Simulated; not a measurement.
B4C in space group R-3m (No. 166; B on 18h, B on 18h, C on 6c, C on 3b) at seven volumes, plane-wave PAW PBEsol, shape and atoms relaxed at each. One row is withheld.

```tsv
V (Å³/atom)	P (GPa)	gap on the k-mesh (eV)
6.663	?	?
6.883	16.12	1.44
7.102	7.51	1.46
7.322	0.00	1.47
7.542	-6.54	1.49
7.761	-12.23	1.51
7.981	-17.18	1.52
```

**Question.** Fit the shown pressures and predict the withheld one.

**Answer.** P = (3/2)B₀(x^(7/2) − x^(5/2))[1 + (3/4)(B′ − 4)(x − 1)] with x = (V₀/V)^(2/3). Least squares on the six rows gives V₀ = 7.322 Å³/atom, B₀ = 233 GPa, B′ = 3.63. At V = 6.663, x = 1.0649 and P = 26.06 GPa. The run itself gave 26.01 GPa.

**Question.** Do the same for the gap.

**Answer.** A parabola in y = ln(V/V₀) gives E_g = 1.47 + (0.5)y + (0)y² eV; at y = -0.0943 that is 1.42 eV. The run gave 1.42 eV.

The first step of the workflow began from a Materials Project structure, measured or hypothetical; the Crystallography Open Database copy checked does not list it. With C–C–C chains between all-boron B₁₂ icosahedra, it is an idealised ordering: real boron carbide near this composition has mainly C–B–C chains, with carbon also in the icosahedra. The cell was relaxed with PBEsol under the symmetry of its start; phonons on a q-mesh show no instability.

Potentials: the earlier of the program's two PAW sets. The files were generated under PBE; for other functionals the program regenerates the frozen cores, and for LDA and PBEsol the local potential too.
